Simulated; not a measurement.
TiCdO3 (space group R-3)

```yaml
crystal:
  lattice:
    - [2.61559, 1.51011, 4.93426]
    - [-2.61559, 1.51011, 4.93426]
    - [0.00000, -3.02022, 4.93426]
  atoms:
    - { symbol: Ti, position: [0.85041, 0.85041, 0.85041] }
    - { symbol: Ti, position: [0.14959, 0.14959, 0.14959] }
    - { symbol: Cd, position: [0.63658, 0.63658, 0.63658] }
    - { symbol: Cd, position: [0.36342, 0.36342, 0.36342] }
    - { symbol: O, position: [0.80348, 0.43766, 0.03631] }
    - { symbol: O, position: [0.19652, 0.56234, 0.96369] }
    - { symbol: O, position: [0.03631, 0.80348, 0.43766] }
    - { symbol: O, position: [0.96369, 0.19652, 0.56234] }
    - { symbol: O, position: [0.43766, 0.03631, 0.80348] }
    - { symbol: O, position: [0.56234, 0.96369, 0.19652] }
```

The slice is a (0001) plane (indices of the conventional cell) through the point (0.803, 0.438, 0.036) (fractional), spanned by u = [1 0 -1] and v = [-1 2 -1] in vectors of this cell: u (5.23 Å) and v (9.06 Å, at 90° to u). It covers one period; positions are fractions (u, v).

Level of theory: PBEsol (plane waves to 420 eV, PAW, scalar-relativistic). k mesh 8×8×8. These are valence fields of a PAW run, semicore shells included where kept as valence: close to a nucleus they are smooth pseudo fields. TiCdO3 is run without spin polarisation. TiCdO3 was relaxed with its symmetry unable to fall.

Question: Predict the map of the valence electron density on the slice.

Answer: 
```tsv
v \ u	0.00	0.14	0.29	0.43	0.57	0.71	0.86
0.88	-0.5	-0.4	-0.5	0.1	-0.4	-1.1	-1.0
0.75	0.0	-0.7	-0.3	0.6	-0.2	-0.8	0.1
0.62	0.1	-0.9	-1.2	-0.8	-0.7	-0.7	0.3
0.50	-0.5	-0.1	-0.5	0.7	0.7	-0.7	-1.2
0.38	-0.1	-0.8	-1.2	-0.7	-0.4	-0.6	-0.1
0.25	0.4	-0.7	-0.4	0.3	-0.3	-0.7	0.3
0.12	-0.7	-0.8	-0.2	0.4	-0.4	-1.1	-1.0
0.00	0.9	0.0	-1.2	-0.9	-0.2	-0.4	0.0
```

Values: log₁₀ of the valence density in e/Å³. The scale is logarithmic, as a density can span decades between atoms and voids.
